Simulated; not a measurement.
C in space group Pn-3m (No. 224; C on 2a, C on 8e) at seven volumes, PBE (plane waves, PAW), atoms relaxed at each in a fixed cubic cell. One row is withheld.

| V (Å³/atom) | P (GPa) | gap on the k-mesh (eV) |
|---|---|---|
| 10.293 | 18.86 | 4.26 |
| 10.632 | 11.65 | 4.24 |
| 10.971 | ? | ? |
| 11.311 | 0.01 | 4.19 |
| 11.650 | -4.67 | 4.16 |
| 11.989 | -8.71 | 4.13 |
| 12.328 | -12.19 | 4.10 |

Q: Fit the shown pressures and predict the withheld one.

A: P = (3/2)B₀(x^(7/2) − x^(5/2))[1 + (3/4)(B′ − 4)(x − 1)] with x = (V₀/V)^(2/3). Least squares on the six rows gives V₀ = 11.311 Å³/atom, B₀ = 167 GPa, B′ = 3.82. At V = 10.971, x = 1.0206 and P = 5.40 GPa. The run itself gave 5.41 GPa.

Q: Do the same for the gap.

A: A parabola in y = ln(V/V₀) gives E_g = 4.19 + (-0.9)y + (-2)y² eV; at y = -0.0305 that is 4.22 eV. The run gave 4.21 eV.

The start of the workflow was typed in or built on a structure type; neither database checked (COD, Materials Project) lists it. It is not the phase usual at ambient conditions (space group No. 194, 227). Symmetry was held in the PBE relaxation; its stability against distortions is not shown here.

Potentials: the earlier of the program's two PAW sets.
